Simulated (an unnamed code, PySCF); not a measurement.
**Question.** Name substances whose values fall in all of these windows: highest occupied level -10 to -7.2 eV (PBE0/def2-TZVPD, PySCF); atomisation energy 360 to 460 kcal/mol (CCSD(T)/CBS(cc-pV(Q+d)Z,cc-pV(5+d)Z) + [CCSDT(Q) - CCSD(T)]/cc-pV(D+d)Z + core + X2C, the unnamed code); orbital gap 6 to 7.9 eV (PBE0/def2-TZVPD, PySCF).

**Answer.** Several could match; the one computed here: 

```json
[
 {"substance": "HBCl2S (SMILES SB(Cl)Cl)", "highest occupied level": "-8.40 eV", "atomisation energy": "400.8 kcal/mol", "orbital gap": "6.90 eV", "conditions": "gas phase, geometry TPSSh-D3(BJ)/def2-SVP; electronic, to ground-state atoms. No spin-orbit coupling"}
]
```

Stability and synthesis are not judged here.
